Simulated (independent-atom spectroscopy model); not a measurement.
**X-ray fluorescence of NdFe₃B₄O₁₂**

Material: NdFe₃B₄O₁₂, density 4.34 g/cm³ (from a DFT-relaxed cell). Calculated with the Sherman equation for a thick sample under monochromatic light: primary fluorescence only, ideal detector. Only a fixed set of main lines is modelled (Kα, Kβ; from Sc Lℓ, Lη, Lα, Lβ1-4,6,15, Lγ1-3; from Gd Mα and Mβ, which are rough), and Siegbahn partners within 80 eV are merged at their weighted mean. Lines under 1 keV or 0.3 % are left out.

Input settings:

```yaml
task: "xrf"
elements: ["Nd", "Fe", "B", "O"]
counts: [1, 3, 4, 12]
density: 4.34   # g/cm^3
photon_energy: 22.163   # keV
incidence_angle: 60   # deg
take_off_angle: 40   # deg
```

Conditions: 22.163 keV photons, incidence 60°, take-off 40° from the surface.

```csv
energy (keV),assignment,relative intensity,depth (μm)
4.633,Nd Lℓ,0.66,8.1
5.146,Nd Lη,0.35,11
5.228,"Nd Lα1,2",22.3,11
5.722,Nd Lβ1,16.7,14
5.723,Nd Lβ4,3.8,14
5.829,Nd Lβ3,6.0,14
6.090,"Nd Lβ2,15",5.3,16
6.400,"Fe Kα1,2",100.0,9.3
6.604,Nd Lγ1,2.1,10
6.894,"Nd Lγ2,3",1.4,8.7
7.058,"Fe Kβ1,3",13.4,9.2
```

The depth is the 1/e sampling depth of each line in this geometry.

No peak is listed for B, O: its lines are not excited, lie outside the range or fall under the cut.
